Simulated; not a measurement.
Data:

CsCl:
```cif
data_ClCs
_chemical_formula_sum 'Cs1 Cl1'
_space_group_name_H-M_alt 'P 1'
_space_group_IT_number 1
_cell_length_a 4.87775
_cell_length_b 4.87775
_cell_length_c 4.87775
_cell_angle_alpha 60.000
_cell_angle_beta 60.000
_cell_angle_gamma 60.000
loop_
_space_group_symop_operation_xyz
  'x, y, z'
loop_
_atom_site_label
_atom_site_type_symbol
_atom_site_fract_x
_atom_site_fract_y
_atom_site_fract_z
_atom_site_occupancy
Cs1 Cs 0.00000 0.00000 0.00000 1
Cl1 Cl 0.50000 0.50000 0.50000 1
```

This is the PBEsol-relaxed structure.

All from the unnamed program at the PBEsol level (PAW), unless another level is named. Estimate the HSE06 gap on the PBEsol cell.

6.28 eV.

And the hole effective mass?

0.69, 13, 13 mₑ (principal values).

Next, the electron effective mass with spin–orbit coupling?

0.40 mₑ (isotropic).

Predict the band gap.

4.89 eV (indirect).

Give the weight of the conduction-edge state by species (Voronoi cells).

Cs 51 %, Cl 49 %.

Space group Fm-3m (rock salt). The workflow started from a Materials Project entry (that database holds measured and hypothetical structures alike); the Crystallography Open Database files this formula in space group No. 225, but the cells were not matched. It is not the phase usual at ambient conditions (space group No. 221). Symmetry was held in the PBEsol relaxation; its stability against distortions is not shown here. Spin–orbit coupling is left out wherever it is not named.

Potentials: the later of the program's two PAW sets.
